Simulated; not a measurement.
Mo₂CO₂ as a free-standing sheet: computed properties

Mo$_{2}$CO$_{2}$:
```xyz
5
Lattice="2.9106 0.0000 0.0000 -1.4553 2.5206 0.0000 0.0000 0.0000 37.0000" Properties=species:S:1:pos:R:3 pbc="T T F"
O      0.0000     1.6804    15.9439
Mo     1.4553     0.8402    17.1248
C      0.0000     0.0000    18.5180
Mo     0.0000     1.6804    19.8451
O      0.0000     0.0000    21.0561
```
The layer is periodic in x and y and isolated along z.

Method: plane-wave PAW PBE. Lattice and atoms are relaxed at this level; other levels are named.

### Structure

```json
{
 "In-plane lattice": "a = 2.911 Å",
 "distance_between_the_outermost_nuclei": "5.11 Å"
}
```

### Electronic structure

```json
{
 "electronic_character": "metallic",
 "work_function": "7.31 from the upper, 6.59 eV from the lower vacuum level",
 "step_of_the_vacuum_level_across_the_layer": "0.72 eV",
 "Gap with spin–orbit coupling": "none"
}
```

### Phonons

```json
{
  "highest_zone_centre_frequency": "724 cm⁻¹",
  "Dynamical stability at Γ": "no clearly imaginary mode"
}
```

Space group P3m1 (M2XT2 MXene (mixed sites)-type). The layer was typed in or built on a layer type; whether it exists free-standing was not checked. The PBE relaxation kept the symmetry of its start. No spin polarisation was allowed. No Hubbard U is applied. As this level gives no gap, phonon frequencies hold no LO–TO term and depend on the k-mesh and smearing (Fermi–Dirac, 0.1 eV here). Scalar-relativistic: spin–orbit coupling is off unless named, which matters more the heavier the elements.

Potentials: the later of the program's two PAW sets.
